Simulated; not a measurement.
SbO2:
```
CELL_PARAMETERS angstrom
      6.11608     2.46300     0.00000
     -6.11608     2.46300     0.00000
     -1.27446     0.00000     5.38097
ATOMIC_POSITIONS crystal
  Sb 0.71207 0.71207 0.75000
  Sb 0.28793 0.28793 0.25000
  Sb 0.50000 0.00000 0.00000
  Sb 0.00000 0.50000 0.50000
  O  0.49099 0.67935 0.03435
  O  0.50901 0.32065 0.96565
  O  0.67935 0.49099 0.46565
  O  0.32065 0.50901 0.53435
  O  0.84622 0.22357 0.80964
  O  0.15378 0.77643 0.19036
  O  0.22357 0.84622 0.69036
  O  0.77643 0.15378 0.30964
```

Relaxed with PBE. Special points in fractions of this cell's reciprocal vectors: Γ (0.000, 0.000, 0.000); C (0.293, 0.293, 0.000); C2 (-0.293, 0.707, 0.000); Y2 (-0.500, 0.500, 0.000); M2 (-0.500, 0.500, 0.500); D (-0.271, 0.729, 0.500); D2 (0.271, 0.271, 0.500); A (0.000, 0.000, 0.500); L2 (0.000, 0.500, 0.500); V2 (0.000, 0.500, 0.000).

Problem. List the band energies nearest the valence-band maximum at these points for DFT-PBE with PAW potentials.

Solution. In eV from the valence-band maximum; about four levels below and three above (degenerate sets whole), none deeper than 8.9 eV; points with the same levels are listed once.

```csv
k,below,above
Γ,-1.15 -0.95 -0.20 0.00,2.22 3.90 4.07
C,-1.03 -0.64 -0.53 -0.16,2.70 3.60 4.13
Y2,-1.03 -0.60 -0.39 -0.31,2.06 3.45 4.22
M2,-0.99 -0.99 -0.46 -0.46,3.90 3.90 4.71 4.71
D,-0.91 -0.91 -0.51 -0.51,3.60 3.60 4.83 4.83
A,-1.02 -1.02 -0.51 -0.51,3.22 3.22 4.72 4.72
L2,-1.00 -0.86 -0.58 -0.40,3.28 4.36 4.37
V2,-0.80 -0.65 -0.60 -0.14,2.86 3.37 4.26
```

Space group C2/c. The workflow started from a Materials Project entry (that database holds measured and hypothetical structures alike); the Crystallography Open Database files this formula in space group No. 15, but the cells were not matched. Whether it is the stable phase at ambient conditions was not checked. Symmetry was held in the PBE relaxation; whether a distortion lowers the energy is not shown. Scalar-relativistic: spin–orbit coupling is off unless named, which matters more the heavier the elements.

Potentials: the later of the program's two PAW sets.
